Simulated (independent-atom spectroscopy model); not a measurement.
# X-ray reflectivity of WO₃ / GaN

Simulated: specular X-ray reflectivity by Parratt recursion with Névot-Croce roughness and Henke factors; no beam divergence or background; θ is the grazing angle of incidence, not 2θ. Photon energy 17479.3 eV; layers from the top.

```
layer  density (g/cm³)  thickness (nm)  roughness of its top (nm)
  WO₃             7.14             2.3                       0.33
  GaN             6.15       substrate                        0.4
```

(θ (°), log₁₀ R): (0.100, -0.04), (0.150, -0.13), (0.200, -1.24), (0.250, -1.78), (0.300, -2.15), (0.350, -2.45), (0.400, -2.71), (0.450, -2.93), (0.500, -3.15), (0.550, -3.34), (0.600, -3.54), (0.650, -3.72), (0.700, -3.90), (0.750, -4.08), (0.800, -4.25), (0.850, -4.41), (0.900, -4.56), (0.950, -4.70), (1.000, -4.83), (1.050, -4.95), (1.100, -5.06), (1.150, -5.18), (1.200, -5.29), (1.250, -5.40), (1.300, -5.52), (1.350, -5.64), (1.400, -5.77), (1.450, -5.90), (1.500, -6.03), (1.550, -6.17), (1.600, -6.31), (1.650, -6.45), (1.700, -6.58), (1.750, -6.72), (1.800, -6.85), (1.850, -6.98), (1.900, -7.11), (1.950, -7.23), (2.000, -7.36), (2.050, -7.48), (2.100, -7.61), (2.150, -7.74), (2.200, -7.88), (2.250, -8.02), (2.300, -8.16), (2.350, -8.31), (2.400, -8.45), (2.450, -8.60), (2.500, -8.76), (2.550, -8.91)

The reflectivity stays below one half from 0.2° on. Away from its ends the grid shows no minima deeper than 0.02 in log₁₀ R, and log₁₀ R is -8.9 at 2.55°.
